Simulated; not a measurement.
# Computed properties of KMgH$_{3}$

KMgH3 (cubic perovskite, Pm-3m), a = b = c = 3.976 Å, α = β = γ = 90.00°.

Space group Pm-3m (No. 221), cubic perovskite; conventional cell a = 3.976 Å, b = 3.976 Å, c = 3.976 Å, α = 90.00°, β = 90.00°, γ = 90.00°.

Method: DFT-PBEsol with PAW potentials. Structure relaxed to zero pressure with the same functional. Other levels are named where they apply.

### Cell and energy

```yaml
volume_per_atom: 12.57 Å³
density: 1.75 g/cm³
Formation energy from the elements (no fitted shifts): -0.29 eV/atom
```

### Electronic structure

```yaml
band_gap: 2.36 eV (indirect)
valence_band_maximum: at X
conduction_band_minimum: at R
smallest_direct_gap_on_the_standard_path: 4.55 eV
electron_effective_mass: 0.35 mₑ (isotropic)
hole_effective_mass: 0.50, 0.50, 1.6 mₑ (principal values)
HSE06 gap on the PBEsol cell: 3.61 eV
```

### Mechanics

```yaml
Bulk modulus (Birch–Murnaghan fit): 36.5 GPa
Pressure derivative B′: 3.7
Elastic constants (relaxed ions, GPa): C11 = 72.4, C12 = 18.6, C44 = 38.9
mechanical_stability: stable (all eigenvalues of C positive)
hill_bulk_and_shear_moduli: 36.6 and 33.5 GPa
Young's modulus: 77.1 GPa
Poisson's ratio: 0.15
debye_temperature_from_the_elastic_constants: 615 K
```

### Dielectric response

```yaml
Electronic dielectric constant ε∞ (DFPT): 3.70
Born charges (a third of the trace): K +0.97, Mg +1.86, H -0.94 e
```

The first step of the workflow began from a Materials Project structure, measured or hypothetical; the Crystallography Open Database files this formula in space group No. 221, but the cells were not matched. Whether it is the stable phase at ambient conditions was not checked. The cell was relaxed with PBEsol under the symmetry of its start; its stability against distortions is not shown here. The references are the lowest solids computed at this level, not always the standard phases (solids in place of the gases).

Potentials: the later of the program's two PAW sets.
